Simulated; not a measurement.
**Question.** ZnAu (CsCl type, Pm-3m) is relaxed with LDA (plane waves, PAW). What lattice parameters of the conventional cell result?

**Answer.** a = 3.096 Å.

The cell was relaxed with LDA under the symmetry of its start; of distortions, only those at the zone centre were tested. Spin–orbit coupling is left out wherever it is not named.

Potentials: the later of the program's two PAW sets.
